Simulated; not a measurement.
P₃N₅ (C2/c) was relaxed and computed twice (plane waves, PAW), once with PBE and once with r²SCAN.

|  | run 1 | run 2 |
|---|---|---|
| cell | a = 8.201 Å, b = 5.905 Å, c = 9.260 Å, α = γ = 90.00°, β = 115.62° | a = 8.1308 Å, b = 5.8622 Å, c = 9.1816 Å, α = 90.00°, β = 115.73°, γ = 90.00° |
| gap (eV) | 3.56 | 4.14 |
| ΔH_f (eV/atom) | -0.25 | -0.41 |

Q: Which run used which functional?

A: Run 1 is PBE, run 2 is r²SCAN.

Standing as an ambient phase not checked: P3N5, C2/c (Pearson symbol mS32). All cells were relaxed under the symmetry of their starts (and spin orders); stability against distortions was not tested throughout.

Potentials: the earlier of the program's two PAW sets. The files were generated under PBE; for other functionals the program regenerates the frozen cores, and for LDA and PBEsol the local potential too.

The program is a plane-wave DFT code.

Formation energies count from the lowest solids of the elements computed at the same level, not from gases.
